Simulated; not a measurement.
AlInSb$_{2}$ in space group P-4m2 (No. 115; Al on 1a, In on 1c, Sb on 2g) at seven volumes, plane-wave PAW r²SCAN, shape and atoms relaxed at each. One row is withheld.

```json
[
 {"V (Å³/atom)": "29.265", "P (GPa)": "5.79", "gap on the k-mesh (eV)": "1.03"},
 {"V (Å³/atom)": "30.230", "P (GPa)": "3.53", "gap on the k-mesh (eV)": "1.07"},
 {"V (Å³/atom)": "31.194", "P (GPa)": "?", "gap on the k-mesh (eV)": "?"},
 {"V (Å³/atom)": "32.159", "P (GPa)": "0.00", "gap on the k-mesh (eV)": "0.95"},
 {"V (Å³/atom)": "33.124", "P (GPa)": "-1.37", "gap on the k-mesh (eV)": "0.74"},
 {"V (Å³/atom)": "34.089", "P (GPa)": "-2.52", "gap on the k-mesh (eV)": "0.54"},
 {"V (Å³/atom)": "35.054", "P (GPa)": "-3.50", "gap on the k-mesh (eV)": "0.36"}
]
```

Task: Fit the shown pressures and predict the withheld one.

Result: P = (3/2)B₀(x^(7/2) − x^(5/2))[1 + (3/4)(B′ − 4)(x − 1)] with x = (V₀/V)^(2/3). Least squares on the six rows gives V₀ = 32.159 Å³/atom, B₀ = 49.5 GPa, B′ = 4.58. At V = 31.194, x = 1.0205 and P = 1.62 GPa. The run itself gave 1.62 GPa.

Task: Do the same for the gap.

Result: A parabola in y = ln(V/V₀) gives E_g = 0.92 + (-4.2)y + (-30)y² eV; at y = -0.0305 that is 1.02 eV. The run gave 1.10 eV, so one smooth curve does not hold; the edges may move to other bands or points.

The first step of the workflow began from a Materials Project structure, measured or hypothetical; the Crystallography Open Database copy checked does not list it. With Al and In taken as one species the cell has the higher symmetry F-43m, so it may be an ordered model of a mixed-site phase. Its standing as an ambient phase is unchecked. The r²SCAN relaxation kept the symmetry of its start; whether a distortion lowers the energy is not shown. Scalar-relativistic: spin–orbit coupling is off unless named, which matters more the heavier the elements.

Potentials: the later of the program's two PAW sets.
